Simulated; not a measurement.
AuCu3-type ThIn3

Level of theory: DFT, PBEsol, scalar-relativistic, no spin polarisation; plane waves to 420 eV with PAW datasets, 6×6×6 k-mesh, Gaussian smearing of 0.05 eV; PAW files: the program's generated set soft_2.

```
Th In
1.0
     4.86735    0.00000    0.00000
     0.00000    4.86735    0.00000
     0.00000    0.00000    4.86735
Th In
1 3
Direct
  0.00000 0.00000 0.00000
  0.00000 0.50000 0.50000
  0.50000 0.50000 0.00000
  0.50000 0.00000 0.50000
```

The start was a prototype's sites filled with these elements; the Crystallography Open Database holds the compound in this structure.

At this volume the pressure is -7.0 GPa, so the search was stopped short, and this level's equilibrium lies at a smaller volume.

The cell has space group Pm-3m (read at 0.01 Å). In it the stress is -6.98, -6.98, -6.98, 0.00, 0.00, 0.00 GPa and the largest force component 0.000 eV/Å. Each change below starts from this cell, without further relaxation. Stress is in GPa, positive in compression, in the order xx, yy, zz, yz, xz, xy; energies are counted from the cell above and are free energies with the smearing's entropy, which match forces and stress in a metal.

**Question.** One atom was moved along a Cartesian axis, and these forces appeared. Which atom, and about how far?
```
atom  Fx (eV/Å)     Fy     Fz
 Th1     -0.909  0.000  0.000
 In2     -0.050  0.000  0.000
 In3      0.480  0.000  0.000
 In4      0.480  0.000  0.000
```

**Answer.** Atom 1 (Th) is moved by 0.20 Å along x; the energy changes by 89.0 meV per cell.

Spin–orbit coupling, which matters for such heavy elements, is left out.

Time and hardware: of two timed runs behind this (PBEsol single point; inputs of 4 atoms), the shorter took 3.7 s of wall time and the longer 5.8 s, on 4 threads (processor not recorded). The program was a development build.
